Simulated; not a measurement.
An input:

Input:
```yaml
crystal:
  lattice:
    - [0.0, 1.9220841523, 1.9220841523]
    - [1.9220841523, 0.0, 1.9220841523]
    - [1.9220841523, 1.9220841523, 0.0]
  atoms:
    - { symbol: Ir, position: [0.0, 0.0, 0.0] }
kpoints:
  mp_grid: { grid: [18, 18, 18] }
  band_path:
    path:
      - [[0.0, 0.0, 0.0], [0.5, 0.0, 0.5], [0.625, 0.25, 0.625]]  # Γ-X-U
      - [[0.375, 0.375, 0.75], [0.0, 0.0, 0.0], [0.5, 0.5, 0.5], [0.5, 0.25, 0.75], [0.5, 0.0, 0.5]]  # K-Γ-L-W-X
    npoints: 18
hamiltonian:
  xc: r2scan
  pseudopotentials: { kind: paw }
scf:
  n_extra_bands: 8
  convergence: { dr2_threshold: 0.0000000001 }
  occupations: { method: gaussian, width: 0.1 }
checkpoint: { write: metal.run }
output:
  forces: true
  stress: true
  eigenvalues: true
  cutoff_correction: 700 eV
  dos:
    e_range: [-15.0, 12.0]
    de: 0.05
    nscf_kmesh: { grid: [28, 28, 28] }
    projected: { site_lists: { cell: [Ir] } }
```

How many symmetry operations and irreducible k-points will the run report?

48 operations, 195 of 5832 k-points.

With a cutoff of 500 eV, how many plane waves at Γ?

339.

It took roughly 19 core-seconds on shared server cores.

Space group Fm-3m (fcc (Cu type)). The r²SCAN relaxation kept the symmetry of its start. The run is not spin-polarised. Spin–orbit coupling is left out wherever it is not named.

Potentials: the later of the program's two PAW sets.

The program is a plane-wave DFT code.
